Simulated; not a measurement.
AuBr:
```
CELL_PARAMETERS angstrom
     -3.41685     3.41685     4.41704
      3.41685    -3.41685     4.41704
      3.41685     3.41685    -4.41704
ATOMIC_POSITIONS crystal
  Au 0.87500 0.12500 0.75000
  Au 0.87500 0.62500 0.75000
  Au 0.37500 0.12500 0.25000
  Au 0.87500 0.12500 0.25000
  Br 0.31430 0.31430 0.00000
  Br 0.06430 0.56430 0.50000
  Br 0.43570 0.93570 0.50000
  Br 0.68570 0.68570 0.00000
```

Relaxed with LDA.

Give the optical modes at the zone centre with their infrared and Raman activity from DFPT, LDA (plane waves, PAW).

Transverse frequencies, without the LO–TO term; a row sums one degenerate level.

```tsv
ω (cm⁻¹)	degeneracy	IR ((D/Å)²/amu)	Raman (Å⁴/amu)	activity	symmetry
22i	2	0.01	0	IR	Eu
11	1	0.00	0	silent	B2u
18	1	0.00	0	silent	A1u
38	2	0.00	0	silent	Eu
42	1	0.00	0	silent	B1u
48	1	0.04	0	IR	A2u
61	1	0.00	0	silent	B2u
68	2	0.12	0	IR	Eu
81	2	0.00	16	Raman	Eg
194	2	0.00	0.36	Raman	Eg
198	1	0.00	3.1	Raman	B1g
205	1	0.00	1200	Raman	A1g
245	2	1.77	0	IR	Eu
247	1	0.59	0	IR	A2u
254	1	0.00	0	silent	B2u
```

How high does the top mode go among those that the LO–TO term moves?

248 cm⁻¹ for q along x, 248 cm⁻¹ for q along y, 249 cm⁻¹ for q along z.

Space group I4_1/amd. The workflow started from an entry of the Crystallography Open Database (COD), which files this formula under 2 space groups. Its standing as an ambient phase is unchecked. The cell was relaxed with LDA under the symmetry of its start; phonons show weakly imaginary modes. Scalar-relativistic: spin–orbit coupling is off unless named, which matters more the heavier the elements.

Potentials: the later of the program's two PAW sets.
